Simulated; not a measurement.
One crystal and one scan (frozen-phonon scan) at two levels, r2SCAN (plane waves to 500 eV, PAW, scalar-relativistic) and PBE (plane waves to 420 eV, PAW, scalar-relativistic), each from its own relaxed cell and on its own mesh. The cell shown is that of r2SCAN.

TaC (rock salt)

```
TaC
1.0
    0.00000     4.46231     4.46231
    2.23115     0.00000     2.23115
    2.23115     2.23115     0.00000
C Ta
2 2
Direct
  0.00000   0.00000   0.00000
  0.50000   0.00000   0.00000
  0.25000   0.50000   0.50000
  0.75000   0.50000   0.50000
```

The atoms are displaced by Q × the pattern below (from a DFPT mode at L = (0.5, 0.0, 0.0), largest move 1; Q in Å), at fixed cell. It is one choice among 2 degenerate patterns. (q is in reciprocal vectors of the primitive cell; the cell shown is doubled to hold the pattern.)

| atom | x | y | z |
|---|---|---|---|
| C1 | -0.285 | 0.520 | -0.805 |
| C2 | 0.285 | -0.520 | 0.805 |

Atoms not listed stay in place.

Spin-orbit coupling is left out, though Ta is heavy. TaC is run without spin polarisation. TaC was relaxed with its symmetry unable to fall. With partly filled bands, energies and forces of such displacements shift with the k mesh and the smearing. Percentages come from the unrounded values. Both scans cover Q from -0.280 to 0.280 Å.

Results of r2SCAN:

| Quantity | Result |
|---|---|
| Lattice constant a (Å) | 4.462 |
| Energy at Q = 0.280 Å (meV/cell) | 1325 |
| Harmonic wavenumber from the curvature (finite differences) (cm⁻¹ (negative: imaginary)) | 621 |
| Space group of the distorted cell | P-1 (No. 2), lowered from Fm-3m |
| Symmetry of the curve | even: the same for both signs |
| Shape of the curve | a single well with its minimum at or next to zero displacement |

### Question
Estimate the PBE values.

### Answer
| quantity | PBE | r2SCAN − PBE |
|---|---|---|
| Lattice constant a (Å) | 4.476 | -0.014 (-0.3 %) |
| Energy at Q = 0.280 Å (meV/cell) | 1285 | +40 (+3.1 %) |
| Harmonic wavenumber from the curvature (finite differences) (cm⁻¹ (negative: imaginary)) | 611 | +10 (+1.5 %) |

r2SCAN gives the higher value for: energy at Q = 0.280 Å; harmonic wavenumber from the curvature. r2SCAN gives the lower value for: lattice constant a. Both give the same space group of the distorted cell: P-1 (No. 2), lowered from Fm-3m. Neither level is exact: the differences show how much the result hangs on the functional.

(A displaced cell: forces are minus the slopes of the energy, force constants its curvatures, and phonons follow from these.)
